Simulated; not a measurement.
## Computed properties of Mg

Mg:
```yaml
crystal:
  lattice:
    - [5.75135, 0.00000, 0.00000]
    - [-2.87567, 4.98081, 0.00000]
    - [0.00000, 0.00000, 5.68227]
  atoms:
    - { symbol: Mg, position: [0.00000, 0.00000, 0.25408] }
    - { symbol: Mg, position: [0.00000, 0.00000, 0.74592] }
    - { symbol: Mg, position: [0.33333, 0.66667, 0.50000] }
    - { symbol: Mg, position: [0.66667, 0.33333, 0.50000] }
    - { symbol: Mg, position: [0.00000, 0.50000, 0.00000] }
    - { symbol: Mg, position: [0.50000, 0.00000, 0.00000] }
    - { symbol: Mg, position: [0.50000, 0.50000, 0.00000] }
```

Space group P6/mmm (No. 191); conventional cell a = 5.7513 Å, b = 5.7513 Å, c = 5.6823 Å, α = 90.00°, β = 90.00°, γ = 120.00°.

Method: PBEsol in a plane-wave PAW code. The cell and atoms are relaxed at this level. Other levels are named where they apply.

**Cell and energy**

- Volume per atom = 23.25 Å³
- Density = 1.74 g/cm³

**Electronic structure**

Electronic character: metallic (no gap)
Density of states at the Fermi level: 0.43 states/eV per atom (mean over ±0.08 eV)

**Mechanics**

Bulk modulus (Birch–Murnaghan fit): 34.9 GPa
Pressure derivative B′: 4.0
Elastic constants (relaxed ions, GPa): C11 = 62.7, C12 = 26.0, C13 = 15.3, C33 = 76.1, C44 = 0.3
Mechanical stability: marginal (the smallest eigenvalue of C is near zero)

**Phonons**

Highest zone-centre frequency: 362 cm^-1
Zone-centre stability: no imaginary mode at Γ

The start of the workflow was typed in or built on a structure type; the Crystallography Open Database copy checked does not list it. It is not the phase usual at ambient conditions (space group No. 194). The PBEsol relaxation kept the symmetry of its start. As this level gives no gap, shear constants depend on the k-mesh and smearing (Fermi–Dirac, 0.1 eV here). As this level gives no gap, phonon frequencies hold no LO–TO term and depend on the k-mesh and smearing (Fermi–Dirac, 0.1 eV here). Axis ratios of metals converge slowly with the k-mesh, so a and c are less sure than the volume.

Potentials: the earlier of the program's two PAW sets. The files were generated under PBE; for other functionals the program regenerates the frozen cores, and for LDA and PBEsol the local potential too.
